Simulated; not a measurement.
MgO:
```
CELL_PARAMETERS angstrom
      0.00000     2.08032     2.08032
      2.08032     0.00000     2.08032
      2.08032     2.08032     0.00000
ATOMIC_POSITIONS crystal
  Mg 0.00000 0.00000 0.00000
  O  0.50000 0.50000 0.50000
```

Cartesian axes are those of the cell as given.

Question: Give the high-frequency dielectric tensor and the Born effective charge tensors of the independent atoms from DFPT, LDA (plane waves, PAW).

Answer: 
ε∞:
```
3.18  0.00  0.00
0.00  3.18  0.00
0.00  0.00  3.18
```
Z* of atom 1 (Mg), rows: field, columns: displacement, in e:
```
1.97  0.00  0.00
0.00  1.97  0.00
0.00  0.00  1.97
```
Z* of atom 2 (O), rows: field, columns: displacement, in e:
```
-1.97   0.00   0.00
 0.00  -1.97   0.00
 0.00   0.00  -1.97
```

Space group Fm-3m (rock salt). The LDA relaxation kept the symmetry of its start; phonons on a q-mesh show no instability.

Potentials: the earlier of the program's two PAW sets. The files were generated under PBE; for other functionals the program regenerates the frozen cores, and for LDA and PBEsol the local potential too.
